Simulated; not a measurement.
RbNaS, vacancy hop by nudged elastic band

Input:

```yaml
crystal:
  lattice:
    - [9.39609, 0.0, 0.0]
    - [0.0, 9.39609, 0.0]
    - [0.0, 0.0, 7.562292]
  atoms:
    - { symbol: Rb, position: [0.0008759, 0.25291634, 0.64868124] }
    - { symbol: Rb, position: [0.24882023, -0.00426872, 0.34872734] }
    - { symbol: Na, position: [-0.00011354, -0.00227279, 0.00302144] }
    - { symbol: Na, position: [0.24900313, 0.24799913, 0.00184908] }
    - { symbol: S, position: [-0.0045963, 0.25029441, 0.20708037] }
    - { symbol: S, position: [0.2491411, 0.00334547, 0.79194114] }
    - { symbol: Rb, position: [-0.00297398, 0.74860446, 0.65788605] }
    - { symbol: Rb, position: [0.24940519, 0.50116473, 0.34779573] }
    - { symbol: Na, position: [0.0003885, 0.50355212, -0.00025191] }
    - { symbol: Na, position: [0.25378891, 0.74997004, -0.00061719] }
    - { symbol: S, position: [0.00206723, 0.75323055, 0.20340791] }
    - { symbol: S, position: [0.24516048, 0.50006217, 0.79591954] }
    - { symbol: Rb, position: [0.5012605, 0.24952146, 0.6503056] }
    - { symbol: Rb, position: [0.75040031, 0.00022117, 0.3510364] }
    - { symbol: Na, position: [0.5000019, 0.00161284, 0.00032502] }
    - { symbol: Na, position: [0.74627957, 0.25009156, 0.00158444] }
    - { symbol: S, position: [0.5020428, 0.25009568, 0.20441264] }
    - { symbol: S, position: [0.75392434, -0.00247171, 0.79023838] }
    - { symbol: Rb, position: [0.49615881, 0.74605625, 0.64652029] }
    - { symbol: Rb, position: [0.74811495, 0.50311996, 0.34966963] }
    - { symbol: Na, position: [0.74950381, 0.74798662, 0.00304813] }
    - { symbol: S, position: [0.49901785, 0.75133558, 0.20696601] }
    - { symbol: S, position: [0.75123263, 0.49871242, 0.79669777] }
kpoints:
  mp_grid: { grid: [2, 2, 2] }
magnetization:
  spin_polarized: false
scf:
  occupations: { method: gaussian, width: 0.1 }
hamiltonian:
  pseudopotentials: { kind: paw }
  xc: lda
basis:
  ecutwfc: 420
neb:
  images: 5
  relax_end_points: true
  climbing: true
  f_tol: 0.1
  max_iterations: 40
  order_check: false
  final_atoms:
    - { symbol: Rb, position: [0.0008759, 0.25291634, 0.64868124] }
    - { symbol: Rb, position: [0.24882023, -0.00426872, 0.34872734] }
    - { symbol: Na, position: [-0.00011354, -0.00227279, 0.00302144] }
    - { symbol: Na, position: [0.24900313, 0.24799913, 0.00184908] }
    - { symbol: S, position: [-0.0045963, 0.25029441, 0.20708037] }
    - { symbol: S, position: [0.2491411, 0.00334547, 0.79194114] }
    - { symbol: Rb, position: [-0.00297398, 0.74860446, 0.65788605] }
    - { symbol: Rb, position: [0.24940519, 0.50116473, 0.34779573] }
    - { symbol: Na, position: [0.0003885, 0.50355212, -0.00025191] }
    - { symbol: Na, position: [0.25378891, 0.74997004, -0.00061719] }
    - { symbol: S, position: [0.00206723, 0.75323055, 0.20340791] }
    - { symbol: S, position: [0.24516048, 0.50006217, 0.79591954] }
    - { symbol: Rb, position: [0.5012605, 0.24952146, 0.6503056] }
    - { symbol: Rb, position: [0.75040031, 0.00022117, 0.3510364] }
    - { symbol: Na, position: [0.5000019, 0.00161284, 0.00032502] }
    - { symbol: Na, position: [0.49708158, 0.49836168, 0.00307495] }
    - { symbol: S, position: [0.5020428, 0.25009568, 0.20441264] }
    - { symbol: S, position: [0.75392434, -0.00247171, 0.79023838] }
    - { symbol: Rb, position: [0.49615881, 0.74605625, 0.64652029] }
    - { symbol: Rb, position: [0.74811495, 0.50311996, 0.34966963] }
    - { symbol: Na, position: [0.74950381, 0.74798662, 0.00304813] }
    - { symbol: S, position: [0.49901785, 0.75133558, 0.20696601] }
    - { symbol: S, position: [0.75123263, 0.49871242, 0.79669777] }
```

Run with:

```bash
dft run input.yaml --threads 4 --pin off --max-ram 8192MiB --backend cpu --events-out ev --progress --plain --runs-dir out
```

Origin of the cell: a database entry, scaled a little.

The cell is 2×2×1 cells of RbNaS with one Na taken out; atom 16 (Na) hops into the empty site, 3.31 Å away before the end points are relaxed. All atoms were shaken by about 0.02 Å first.

Output (shortened):

```
SCF iter   1: F=—  HF=-42612.514315 eV  Δρ=7.42e-3  dr2=6.42e-1  defer=1
SCF iter   2: F=—  HF=-42612.362842 eV  Δρ=4.35e-3  dr2=1.50e-1  defer=122
SCF iter   3: F=—  HF=-42612.337773 eV  Δρ=2.08e-3  dr2=6.82e-2  defer=122
[… 6 lines left out …]
SCF iter  10: F=—  HF=-42612.322035 eV  Δρ=6.44e-6  dr2=7.71e-7  defer=90
SCF iter  11: F=—  HF=-42612.322035 eV  Δρ=2.25e-6  dr2=1.04e-7  defer=90
SCF iter  12: F=-42612.322035 eV  HF=-42612.322035 eV  Δρ=9.42e-7  dr2=1.84e-8
NEB iter   1: max|band force component| = 6.200e-1 eV/Å  barrier→ = 0.7292 eV  barrier← = 0.7290 eV  Δτ_max = 0.0911 Å  (77 SCF iters)
NEB iter   2: max|band force component| = 2.386e-1 eV/Å  barrier→ = 0.5459 eV  barrier← = 0.5457 eV  CI = image 3  Δτ_max = 0.1611 Å  (44 SCF iters)
NEB iter   3: max|band force component| = 7.470e-2 eV/Å  barrier→ = 0.4744 eV  barrier← = 0.4743 eV  CI = image 3  Δτ_max = 0.0588 Å  (43 SCF iters)
NEB iter   4: max|band force component| = 1.008e-1 eV/Å  barrier→ = 0.4628 eV  barrier← = 0.4626 eV  CI = image 3  Δτ_max = 0.0608 Å  (8 SCF iters)
NEB iter   5: max|band force component| = 1.560e-2 eV/Å  barrier→ = 0.4621 eV  barrier← = 0.4619 eV  CI = image 3  Δτ_max = 0.0000 Å  (39 SCF iters)
--- NEB band (7 images, 5 band iterations, 211 SCF iterations, 60 more in tests of the images' electronic states and relaxations of end points) ---
  forward barrier  = 0.462064 eV
  backward barrier = 0.461929 eV
  lagrangian_above_aufbau_ev (what the smearing adds, to first order; not taken off the barriers): saddle image -0.042920 eV, end points -0.040943 and -0.041054 eV
  climbing image's point = of an order that was not read
  energies are F+E_penalty+E_count in eV, relative to image 0
  image     s (Å)  Δ vs image 0  max|band force component| (eV/Å)
      0    0.0000      0.000000                                 —
      1    0.5827      0.111331                          9.738e-3
      2    1.1650      0.347894                          1.548e-2
  *   3    1.7468      0.462064                          5.462e-3
      4    2.3286      0.347924                          1.560e-2
      5    2.9108      0.111406                          9.362e-3
      6    3.4934      0.000135                                 —
```

The converged band:

```
image  path over all atoms (Å)  ΔF (eV)  Na x     y  z (Å)
    0                     0.00    0.000  6.99  2.40   0.00
    1                     0.58    0.111  6.66  2.73   0.00
    2                     1.16    0.348  6.27  3.12   0.00
    3                     1.75    0.462  5.87  3.52   0.00
    4                     2.33    0.348  5.46  3.93   0.00
    5                     2.91    0.111  5.07  4.32   0.00
    6                     3.49    0.000  4.75  4.64   0.00
```

Highest image (3), forces in eV/Å:

```xyz
23
Lattice="9.396 0.000 0.000 0.000 9.396 0.000 0.000 0.000 7.562" Properties=species:S:1:pos:R:3:forces:R:3 pbc="T T T" image=3
Rb   -0.123    2.364    5.003    0.000    0.002   -0.002
Rb    2.283   -0.061    2.659    0.005    0.005    0.001
Na   -0.086    0.081    0.002    0.001   -0.001    0.000
Na    2.342    2.369    0.030    0.002    0.001    0.000
S     0.038    2.402    1.618    0.002   -0.003    0.000
S     2.332   -0.012    6.071   -0.005   -0.005    0.005
Rb    0.057    7.108    4.907   -0.005   -0.005   -0.001
Rb    2.464    4.683    2.564    0.000   -0.002    0.002
Na   -0.002    4.678   -0.025   -0.002    0.000    0.000
Na    2.426    6.966    0.002   -0.001    0.001    0.000
S     0.008    7.059    1.495    0.005    0.005   -0.005
S     2.302    4.645    5.949   -0.001    0.003    0.000
Rb    4.577    2.232    4.896    0.000    0.001    0.001
Rb    7.028    0.119    2.564   -0.002    0.000    0.002
Na    4.713   -0.003    0.030    0.000    0.002    0.000
Na    5.868    3.524    0.002    0.000    0.000    0.000
S     4.516    2.171    1.745    0.000    0.000   -0.005
S     6.989   -0.042    5.949    0.003   -0.002    0.000
Rb    4.709    6.928    5.003    0.002    0.000   -0.002
Rb    7.159    4.815    2.670   -0.001    0.000   -0.001
Na    7.023    7.050   -0.025   -0.001   -0.002    0.000
S     4.747    7.089    1.618   -0.003    0.001    0.000
S     7.221    4.876    5.822    0.000    0.000    0.005
```

Barrier of this path: 0.46 eV forwards, 0.46 eV backwards, after 5 band iterations.

Caveats: no moments, though an odd count or open d shells may carry them; the k mesh is coarse if the cell is a metal; a small cell with a neutral vacancy and no spin, whose shape can make like sites unlike; the cell is held at a rescaled volume, and strain moves barriers; the hop was drawn among near neighbours and need not be the easiest path; few images and a loose tolerance, and neither the top nor the ends were tested for their order.

It ran for 4.4 min on 4 threads of AMD EPYC 7R13 Processor (Zen 3) (shared host), peak memory 3.5 GiB, from the program's own first density.
